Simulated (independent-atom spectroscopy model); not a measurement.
## Tb₃Tl₅: photoelectron survey

Material: Tb₃Tl₅, density 11.286 g/cm³ (from a DFT-relaxed cell). Simulated without chemical shifts from Dirac-Slater cross sections, dipole angular factors and TPP-2M paths; analyser transmission is flat. The TPP-2M gap parameter is set to 0, which shortens the paths if the solid is an insulator. Listed are full shells bound by more than 14 eV, with kinetic energy above 150 eV and area above 1 % of the strongest (a doublet is listed only if both partners pass the cuts on binding and kinetic energy, and then whole if its stronger partner passes 1 %); Auger lines and the 2s levels of N, O and F are left out, and shallow levels are bands in real solids.

Input settings:

```yaml
task: "xps"
elements: ["Tb", "Tl"]
counts: [3, 5]
density: 11.286   # g/cm^3
photon_energy: 1486.7   # eV
source_analyser_angle: 90   # deg
valence_electrons: 42
tpp_gap_parameter: 0.0   # eV
```

Conditions: photon energy 1486.7 eV, 90° between source and analyser.

```csv
binding energy (eV),assignment,relative intensity
22.6,Tb 5p3/2,3.3
28.7,Tb 5p1/2,1.6
45.6,Tb 5s,1.8
73.5,Tl 5p3/2,12.2
94.6,Tl 5p1/2,4.9
117.8,Tl 4f7/2,100.0
122.2,Tl 4f5/2,78.4
136.0,Tl 5s,5.2
150.5,Tb 4d,58.8
284.1,Tb 4p3/2,21.3
322.4,Tb 4p1/2,9.6
385.0,Tl 4d5/2,96.1
396.0,Tb 4s,8.2
405.7,Tl 4d3/2,63.0
609.5,Tl 4p3/2,41.5
720.5,Tl 4p1/2,12.9
846.2,Tl 4s,11.5
1241.1,Tb 3d5/2,73.6
1276.9,Tb 3d3/2,45.7
```

Task: How do the shares of the listed intensity compare with the atomic fractions?

Result: Tl: 65.5 % of the intensity, 62.5 % of the atoms; Tb: 34.5 % of the intensity, 37.5 % of the atoms. Subshell cross sections and mean free paths differ from peak to peak.
